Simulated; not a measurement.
A distorted cell of SrPt3P (space group P4/nmm before the distortion):

```
CELL_PARAMETERS angstrom
      5.77689     0.00000     0.00000
      0.00000     5.77689     0.00000
      0.00000     0.00000     5.39530
ATOMIC_POSITIONS crystal
  Pt 0.50000 0.00000 0.14188
  Pt 0.00000 0.50000 0.85812
  Pt 0.74184 0.74184 0.50000
  Pt 0.74184 0.25816 0.50000
  Pt 0.25816 0.25816 0.50000
  Pt 0.25816 0.74184 0.50000
  Sr 0.50000 0.50000 0.00000
  Sr 0.00000 0.00000 0.00000
  P  0.50000 0.00000 0.72824
  P  0.00000 0.50000 0.27176
```

Method: PBEsol (plane waves to 420 eV, PAW, scalar-relativistic). k mesh 8×8×9 (Γ-centred), Fermi-Dirac smearing 0.05 eV. Stress and pressure are positive under compression. With partly filled bands, energies and forces of such displacements shift with the k mesh and the smearing. Spin-orbit coupling is left out, though Pt is heavy. SrPt3P is run without spin polarisation. SrPt3P is a known superconductor with this antiperovskite-like structure; the cell here is a computed one, not the measured one. SrPt3P was relaxed with its symmetry unable to fall.

Question: Predict the force on every atom, in eV/Å.

Answer: 
```
atom      Fx      Fy      Fz
----  ------  ------  ------
Pt1    0.000   0.000   0.007
Pt2    0.000   0.000  -0.007
Pt3    0.132   0.132   0.000
Pt4    0.132  -0.132   0.000
Pt5   -0.132  -0.132   0.000
Pt6   -0.132   0.132   0.000
Sr7    0.000   0.000   0.000
Sr8    0.000   0.000   0.000
P9     0.000   0.000  -0.061
P10    0.000   0.000   0.061
```

Question: Give the stress tensor in GPa and the pressure.

Answer: 
```
    0.5      0.0      0.0
    0.0      0.5      0.0
    0.0      0.0      0.0
```
The pressure, a third of the trace, is 0.3 GPa.

(A displaced cell: forces are minus the slopes of the energy, force constants its curvatures, and phonons follow from these.)
